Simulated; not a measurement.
# La₂C (CdCl2 type) from its elements: all-electron against pseudopotential results

```
C La
1.0
     1.83169   -1.05753    6.85571
     0.00000    2.11505    6.85571
    -1.83169   -1.05753    6.85571
C La
1 2
Direct
  0.00000 0.00000 0.00000
  0.26343 0.26343 0.26343
  0.73657 0.73657 0.73657
```

The cell comes from a relaxation on PAW files under the same functional, begun from a prototype that needn't be the stable phase.

Level of theory: DFT with PBEsol, scalar-relativistic, in the program; a Γ-centred 11×11×11 k mesh, Fermi–Dirac smearing of 0.05 eV, no spin polarisation. LAPW: all electrons, basis error target 0.5 meV/atom; PAW: frozen-core files, cutoff 420 eV; crystal datasets: all electrons, by PAW datasets that the program makes for each cell.

The elements are taken as C graphite, La dhcp, each relaxed on PAW files under the same functional and computed by the same method as the compound; zero-point and thermal terms are left out. The functional lacks long-range dispersion, which matters for the layered or molecular reference states.

Spin–orbit coupling is left out, which matters for the heavy atoms. The PAW files were made under PBE.

Question: What is the formation energy by LAPW, and how far do the other methods lie from it?

Answer: -0.121 eV/atom; PAW -0.7 meV/atom; crystal datasets -0.1 meV/atom. The compound is bound against these elements; other compounds of the system weren't compared.

Question: Give the LAPW value for one formula unit in kJ/mol.

Answer: -0.121 eV/atom × 3 atoms × 96.485 kJ/(mol·eV) = -35.0 kJ/mol, at zero temperature and without zero-point motion.

Question: How does the cell move when LAPW relaxes it further?

Answer: The volume goes from 26.560 to 26.582 Å³/atom (+0.09 %).

Timing: 4 timed runs behind this (inputs of 3 atoms) took 46 s to 3.9 min of wall time each, on one thread of Intel Xeon Platinum 8259CL (Skylake/Cascade Lake). Launch command: `dft run input.yaml --threads 1 --pin off --max-ram 3072MiB --backend cpu --events-out ev --progress --plain --runs-dir out`. The hosts were shared, so the times are rough. The program was a development build.
